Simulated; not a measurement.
The relaxed structure here is a generated cell of Cd: the first start was made by placing the elements on the sites of a structure type, and the end was not matched to a known phase here, so it may be hypothetical. Known forms of Cd include space group No. 194.

One stationary structure of Cd. Space group Fd-3m (No. 227), diamond type. The numbers are results of PBE (plane waves to 420 eV, PAW, scalar-relativistic), not measurements.

```cif
data_Cd2
_chemical_formula_sum 'Cd2'
_space_group_name_H-M_alt 'P 1'
_space_group_IT_number 1
_cell_length_a 4.73343
_cell_length_b 4.73343
_cell_length_c 4.73343
_cell_angle_alpha 60.000
_cell_angle_beta 60.000
_cell_angle_gamma 60.000
loop_
_space_group_symop_operation_xyz
  'x, y, z'
loop_
_atom_site_label
_atom_site_type_symbol
_atom_site_fract_x
_atom_site_fract_y
_atom_site_fract_z
_atom_site_occupancy
Cd1 Cd 0.25000 0.25000 0.25000 1
Cd2 Cd 0.00000 0.00000 0.00000 1
```

| Item | Result |
|---|---|
| Volume per atom | 37.50 Å³ |
| Band gap | zero (metallic) |
| Density of states at the Fermi level | about 0.59 states/eV/atom (0.05 eV Fermi–Dirac broadening, 12×12×12 k-mesh) |
| Shortest distances | Cd–Cd 2.90 Å |
| k-mesh | 12×12×12 |

Band energies at high-symmetry points (eV from the Fermi level; labels of this space group; no spin-orbit coupling), from −5 eV up to 3.3 eV:

```csv
point,energies
Γ,–
X,-2.91 -2.91 0.94 0.94
U,-3.20 -2.45 -0.32 1.39
K,-3.20 -2.45 -0.32 1.39
L,-4.26 -2.45 2.67 2.67
W,-2.75 -2.75 0.09 0.09
```

No spin polarisation in the result.

The run could not lower the symmetry of its start; a shaken copy of this end point relaxes with PBE to P-1 (No. 2) at a tolerance of 0.01 Å, I4/mmm (No. 139) at 0.1 Å, 0.33 eV/atom lower.
